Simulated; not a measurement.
MgBeS2:
```cif
data_BeMgS2
_chemical_formula_sum 'Be1 S2 Mg1'
_space_group_name_H-M_alt 'P3m1'
_space_group_IT_number 156
_space_group_name_Hall 'P 3 -2"'
_cell_length_a 3.68216
_cell_length_b 3.68216
_cell_length_c 6.19191
_cell_angle_alpha 90.000
_cell_angle_beta 90.000
_cell_angle_gamma 120.000
loop_
_atom_site_label
_atom_site_type_symbol
_atom_site_symmetry_multiplicity
_atom_site_Wyckoff_symbol
_atom_site_fract_x
_atom_site_fract_y
_atom_site_fract_z
_atom_site_occupancy
Be1 Be 1 b 0.33333 0.66667 0.00925 1
S1 S 1 b 0.33333 0.66667 0.34449 1
Mg1 Mg 1 c 0.66667 0.33333 0.51085 1
S2 S 1 c 0.66667 0.33333 0.90541 1
```

Relaxed with PBEsol. Plane-wave PAW PBEsol gives a gap of 3.46 eV.

What gap does HSE06 give on the same cell (PAW)?

4.62 eV, 1.16 eV more. The hybrid was solved on a coarser mesh and at special points; the gap given is the minimum over both.

```
k  v1 PBEsol  c1 PBEsol  v1 HSE06  c1 HSE06
-  ---------  ---------  --------  --------
Γ       0.00       3.54         …         …
A      -0.10       4.36         …         …
K      -1.93       3.74     -2.05      4.89
H      -0.87       4.79         …         …
M      -0.59       3.98     -0.64      5.17
L      -0.82       3.70         …         …
```

Top valence (v1) and lowest conduction level (c1) in eV from each method's valence maximum (which need not be a listed point): supply the withheld HSE06 values.


- Γ, v1 HSE06: 0.00
- Γ, c1 HSE06: 4.76
- L, v1 HSE06: -0.89
- L, c1 HSE06: 4.89
- A, v1 HSE06: -0.11
- A, c1 HSE06: 5.60
- H, v1 HSE06: -0.94
- H, c1 HSE06: 6.00

Cost on shared cores: the PBEsol run (SCF on a 9×9×5 mesh, then bands and DOS) roughly 40 core-seconds, the HSE06 run (SCF on 6×6×4, then a few points) roughly 2.2 core-minutes; the tasks are unlike.

The start of the workflow was typed in or built on a structure type; neither database checked (COD, Materials Project) lists it. Whether it is the stable phase at ambient conditions was not checked. The PBEsol relaxation kept the symmetry of its start; its stability against distortions is not shown here. The volume moved by 19 % from the start of the relaxation.

Potentials: the earlier of the program's two PAW sets. The files were generated under PBE; for other functionals the program regenerates the frozen cores, and for LDA and PBEsol the local potential too.
